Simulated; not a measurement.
## From formation energies to a reaction energy: BiSbS

Computed with DFT PBE, scalar-relativistic, plane waves, PAW. Settings: cutoff 420 eV, Γ-centred meshes spaced at most about 0.3 Å⁻¹, and about 0.25 Å⁻¹ or finer for metals (2π included), Gaussian smearing. No spin polarisation.

Energies over the elements count from the elements' standard structures at the same level, with no fitted energy shifts.

Temperature and zero-point effects are left out. No dispersion correction is applied, so the spacing and binding between layers, chains or molecules are poorly described (Bi2S3 Pnma). These runs have no spin–orbit coupling, which can matter for Bi and Sb. The reference form of S is held partly by dispersion forces, which this level lacks.

A trial structure of BiSbS (reached from: EuNiP type (P-6m2); relaxed: space group P-6m2 (No. 187), a = 4.971 Å, c = 3.550 Å) has a formation energy of 0.229 eV/atom. At its composition the lowest mixture among the elements and 8 reference phases computed alike (others may be missing) consists of these:

```json
{"phase": "Sb (solid)", "source": "element", "ΔE_f (eV/atom)": "-0.002"}
{"phase": "Bi2S3 (Pnma)", "source": "Materials Project", "ΔE_f (eV/atom)": "-0.362"}
{"phase": "BiSb (R3m)", "source": "Materials Project", "ΔE_f (eV/atom)": "-0.008"}
```

The lowest database cell of Sb (-0.002) lies slightly below the reference, hence the non-zero entry.

Problem. Write the balanced decomposition and find its energy per atom, per formula unit and per mole of formula units.

Solution. Balancing Bi, Sb and S gives 3 BiSbS → 2 Sb + Bi2S3 + BiSb. The left side holds 9 atoms, and the products take 2/9 (Sb), 5/9 (Bi2S3) and 2/9 (BiSb) of them. The mixture therefore lies at 2/9 × (-0.002) + 5/9 × (-0.362) + 2/9 × (-0.008) = -0.203 eV/atom. The reaction energy is -0.203 − (0.229) = -0.432 eV/atom. Times 3 atoms that is -1.296 eV per BiSbS, and times 96.485 it is -125 kJ per mole of BiSbS. Decomposition is downhill, so the trial structure is unstable against this mixture.
